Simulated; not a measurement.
# Structures of ScB: which is lowest?

Plane-wave DFT with scalar-relativistic PAW potentials, cutoff 500 eV, Γ-centred meshes chosen by cell and gap, Gaussian smearing with energies taken to zero width. Every cell was relaxed (cell and atoms) in a run of its own, within the symmetry of its start. Functional: r2SCAN.

Relaxed structures (starts from databases or built by putting these elements on another compound's sites):
A. Cmcm, 4 atoms in the computed cell, a = 3.570 Å, b = 9.440 Å, c = 3.190 Å; sites (symmetry × multiplicity) Sc m2m × 4, B m2m × 4; start: built
B. Pm-3m, 2 atoms in the computed cell, a = 2.966 Å; sites (symmetry × multiplicity) Sc m-3m × 1, B m-3m × 1; start: built

Question: Rank them by energy. Could pressure change the order?

Answer:
| structure | group | E − E(lowest) (meV/atom) | V (Å³/atom) | gap on mesh (eV) |
| --- | --- | --- | --- | --- |
| A | Cmcm | 0.0 | 13.44 | 0.00 |
| B | Pm-3m | 559 | 13.05 | 0.00 |

A is lowest, 559 meV/atom under B. The two lowest differ in volume by under 3 %, too little for a first-order estimate of what pressure does to that pair (other pairs aren't weighed here); with rigid cells even 3 % in favour of the higher one would need about 222 GPa. Other structures may lie lower than all of these, and vibrations aren't counted.

Run times: of two timed runs behind this (r2SCAN cell relaxation; inputs of 2 to 4 atoms), the shorter needed 15 s of wall time and the longer 3.6 min, on one thread of Arm Neoverse V2. Launch command: `dft run input.yaml --threads 1 --pin off --max-ram 2560MiB --backend cpu --events-out ev --progress --plain --runs-dir out`. The hosts were shared, and the program was a development build.
